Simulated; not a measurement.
BAs (zinc blende, space group No. 216) under volume change, LDA (plane waves, PAW), scaled uniformly.

| V (Å³/atom) | E − E(relaxed) (meV/atom) | P (GPa) | gap on the k-mesh (eV) |
|---|---|---|---|
| 12.055 | 57.6 | 16.76 | 1.02 |
| 12.452 | 24.2 | 10.30 | 1.05 |
| 12.850 | 5.7 | 4.75 | 1.08 |
| 13.247 | 0.0 | -0.01 | 1.10 |
| 13.645 | 5.2 | -4.10 | 1.13 |
| 14.042 | 19.9 | -7.62 | 1.15 |
| 14.439 | 42.6 | -10.63 | 1.18 |

Task: What does a third-order Birch–Murnaghan fit give for V₀, B₀ and B′?

Result: V₀ = 13.25 Å³/atom, B₀ = 147 GPa, B′ = 4.1.

Task: How does the gap respond to pressure near equilibrium?

Result: dE_g/d ln V ≈ 0.9 eV, so dE_g/dP = −(dE_g/d ln V)/B₀ ≈ -6.0 meV/GPa (for the gap sampled on this mesh).

Space group F-43m (zinc blende). The cell was relaxed with LDA under the symmetry of its start; phonons on a q-mesh show no instability. Scalar-relativistic: spin–orbit coupling is off unless named, which matters more the heavier the elements.

Potentials: the later of the program's two PAW sets.
